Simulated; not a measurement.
Is this SiB₅C stable against decomposition?

Method: DFT PBE, scalar-relativistic, plane waves, PAW. All cells share a 420 eV cutoff and Γ-centred k meshes spaced about 0.3 Å⁻¹ or finer (0.25 for metals, 2π included). No spin polarisation.

The zero of energy is the elements' standard structures at the same level; no fitted shifts are applied.

All energies are static (0 K, no zero-point motion). The reference form of C is held partly by dispersion forces, which this level lacks.

The competitors are the elements and 6 reference phases of this chemical system (from databases or known types: B13C2, B4C, B6C, SiB3, SiB6, SiC), relaxed at the same level; other known phases may be missing.

The candidate was reached from: a cell proposed by chemical analogy.

```yaml
crystal:
  lattice:
    - [4.27713, -3.05490, 0.00000]
    - [4.27713, 3.05490, 0.00000]
    - [-2.29672, 0.00000, 4.74429]
  atoms:
    - { symbol: Si, position: [0.39713, 0.39713, 0.58856] }
    - { symbol: Si, position: [0.60287, 0.60287, 0.41144] }
    - { symbol: B, position: [0.01441, 0.32308, 0.98413] }
    - { symbol: B, position: [0.32308, 0.01441, 0.98413] }
    - { symbol: B, position: [0.01353, 0.01353, 0.67542] }
    - { symbol: B, position: [0.17378, 0.71692, 0.81430] }
    - { symbol: B, position: [0.71692, 0.17378, 0.81430] }
    - { symbol: B, position: [0.67692, 0.98559, 0.01587] }
    - { symbol: B, position: [0.98559, 0.67692, 0.01587] }
    - { symbol: B, position: [0.98647, 0.98647, 0.32458] }
    - { symbol: B, position: [0.28308, 0.82622, 0.18570] }
    - { symbol: B, position: [0.82622, 0.28308, 0.18570] }
    - { symbol: C, position: [0.17762, 0.17762, 0.26750] }
    - { symbol: C, position: [0.82238, 0.82238, 0.73250] }
```

The lowest competing mixture at this composition:

```json
{"phase": "B4C", "space group": "Cm (No. 8)", "source": "Materials Project", "share of atoms": "0.5102", "ΔE_f (eV/atom)": "-0.100"}
{"phase": "SiB3", "space group": "Imma (No. 74)", "source": "Materials Project", "share of atoms": "0.4082", "ΔE_f (eV/atom)": "-0.040"}
{"phase": "SiC", "space group": "P6_3mc (No. 186)", "source": "Materials Project", "share of atoms": "0.0816", "ΔE_f (eV/atom)": "-0.204"}
```

Q: What are the hull's energy here, the candidate's formation energy and its margin?

A: The hull lies at -0.084 eV/atom, the weighted sum of the last column. The candidate has 0.019 eV/atom, which is 103 meV/atom above it. It is metastable at best. Phonons aren't part of this comparison. It holds Si–Si pairs (shortest 2.32 Å) and B–B bonds in all directions (shortest 1.76 Å).
